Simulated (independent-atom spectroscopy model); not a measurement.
NiPtF₆: electron backscattering and penetration

Material: NiPtF₆, density 6.363 g/cm³ (from a cell in the Crystallography Open Database). Simulated by single-scattering Monte Carlo in a thick homogeneous target (6000 tracks per energy, so values carry statistical noise): Dirac partial-wave elastic cross sections of free atoms and continuous slowing down by the Joy-Luo formula, without straggling or secondary electrons. Tracks are followed down to 3 % of the beam energy or 100 eV, whichever is larger.

Input settings:

```yaml
task: "sem"
elements: ["Ni", "Pt", "F"]
counts: [1, 1, 6]
density: 6.363   # g/cm^3
beam_energy: [10, 20, 50]   # keV
tilt: 70   # deg
```

Beam tilt 70° from the normal.

| beam (keV) | backscatter coefficient | mean exit energy / beam energy | depth holding 99 % of tracks (nm) | median deposition depth (nm) | radius holding 90 % of exits (nm) |
| --- | --- | --- | --- | --- | --- |
| 10 | 0.59 | 0.80 | 430 | 100 | 250 |
| 20 | 0.61 | 0.82 | 1300 | 320 | 780 |
| 50 | 0.63 | 0.84 | 5800 | 1500 | 3400 |

Run: 1.3 s of CPU time on 1 thread of Intel(R) Xeon(R) Processor @ 2.60GHz (shared host), peak memory 0.87 GiB.
